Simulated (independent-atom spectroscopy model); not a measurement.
# LiTaGeO₅: electron-excited X-ray lines

Material: LiTaGeO₅, density 5.611 g/cm³ (from a cell in the Crystallography Open Database). Calculated thin-foil intensities (RBEB ionisation, xraylib yields and rates) for an ideal detector. Only a fixed set of main lines is modelled (Kα, Kβ; from Sc Lℓ, Lη, Lα, Lβ1-4,6,15, Lγ1-3; from Gd Mα and Mβ, which are rough), and Siegbahn partners within 80 eV are merged at their weighted mean. Lines under 0.5 % are left out.

Conditions: 300 keV beam, spectrum up to 10 keV.

Peaks as energy (keV) (assignment, relative intensity): 0.525 (O Kα1,2, 100.0), 1.037 (Ge Lℓ, 1.9), 1.068 (Ge Lη, 0.74), 1.188 (Ge Lα1,2, 39.6), 1.219 (Ge Lβ1, 16.8), 1.291 (Ge Lβ3,4, 2.2), 1.709 (Ta Mα1,2, 69.4), 1.766 (Ta Mβ, 21.8), 7.173 (Ta Lℓ, 1.9), 8.140 (Ta Lα1,2, 40.4), 9.213 (Ta Lβ4, 3.2), 9.343 (Ta Lβ1, 17.1), 9.488 (Ta Lβ3, 4.1), 9.651 (Ta Lβ2,15, 7.1), 9.876 (Ge Kα1,2, 35.6).

Problem. How do the shares of the listed intensity compare with the atomic fractions?

Solution. Ta: 45.6 % of the intensity, 12.5 % of the atoms; O: 27.6 % of the intensity, 62.5 % of the atoms; Ge: 26.7 % of the intensity, 12.5 % of the atoms. Ionisation cross sections and fluorescence yields differ from line to line. No peak is listed for Li (not excited, outside the range or under the cut).
